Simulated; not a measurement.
Computed sliding energy of a bilayer: TiS2 (CdI2 type)

Interlayer sliding in a free bilayer taken from bulk TiS2 (CdI2 type): the upper half of the atoms below is shifted in the plane.

```xyz
6
Lattice="3.4100 0.0000 0.0000 1.7050 2.9531 0.0000 0.0000 0.0000 23.5526" Properties=species:S:1:pos:R:3 pbc="T T T"
S      3.4100     1.9688     7.4878
Ti     0.0000     0.0000     8.8956
S      1.7050     0.9844    10.3007
S      3.4100     1.9688    13.2519
Ti     0.0000     0.0000    14.6571
S      1.7050     0.9844    16.0649
```

In-plane vectors a = (3.410, 0.000) Å, b = (1.705, 2.953) Å, area 10.07 Å². The shift is s times the vector a + b (length 5.906 Å), so s = 1 restores the start. Atoms relax along the normal only. γ = [E(shift) − E(0)] / area.

Method: r2SCAN+rVV10 (plane waves to 500 eV, PAW, scalar-relativistic). k mesh 16×16×1 (Γ-centred), Fermi-Dirac smearing 0.05 eV. E is the zero-smearing estimate. Forces were relaxed to 0.02 eV/Å only, which leaves the soft interlayer gap uncertain by some hundredths of an Å. TiS2 is run without spin polarisation. TiS2 was relaxed with its symmetry unable to fall. The zero of γ is zero shift.

```tsv
s	γ (meV/Å²)	gap between the layers (Å)
0.000	0.0	2.95
0.083	1.2	3.02
0.167	2.7	3.13
0.250	3.1	3.16
0.333	2.9	3.14
0.417	3.5	3.20
0.500	5.3	3.33
0.583	7.0	3.44
0.667	7.6	3.52
0.750	6.9	3.44
0.833	4.8	3.28
0.917	1.7	3.05
```

Derived quantities:

| Item | Value |
|---|---|
| Highest computed γ on the line | 121 mJ/m² |
| Position of the highest point | s = 0.667 |
| Local minima between the ends | s = 0.333 |
| γ at the local minimum along the line, s = 0.333 | 46 mJ/m² |
| Lower barrier from zero shift into that minimum (unstable fault energy, highest computed point) | 49 mJ/m² |
| Steepest slope dγ/d(shift) before the first maximum (spline) | 0.59 GPa |
| Stacking at the highest point | S above S, S above Ti, Ti above S |
| Stacking at the lowest point | s = 0.000, S above S, Ti above Ti |
| Rise of the interlayer gap from the lowest to the highest point | 0.6 Å |

(The slope of γ gives the shear force per area between the displaced halves; near zero shift its curvature is an elastic stiffness.)
